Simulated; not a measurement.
Be$_{2}$C (fluorite or antifluorite type, Fm-3m) at seven volumes, plane-wave PAW r²SCAN, scaled uniformly. One row is withheld.

```
V (Å³/atom)  P (GPa)
-----------  -------
6.118          22.97
6.320          14.25
6.521           6.64
6.723          -0.01
6.925          -5.81
7.127         -10.90
7.328              ?
```

Question: Fit the shown pressures and predict the withheld one.

Answer: P = (3/2)B₀(x^(7/2) − x^(5/2))[1 + (3/4)(B′ − 4)(x − 1)] with x = (V₀/V)^(2/3). Least squares on the six rows gives V₀ = 6.723 Å³/atom, B₀ = 207 GPa, B′ = 3.50. At V = 7.328, x = 0.9442 and P = -15.33 GPa. The run itself gave -15.34 GPa.

The cell was relaxed with r²SCAN under the symmetry of its start; phonons on a q-mesh show no instability.

Potentials: the later of the program's two PAW sets.
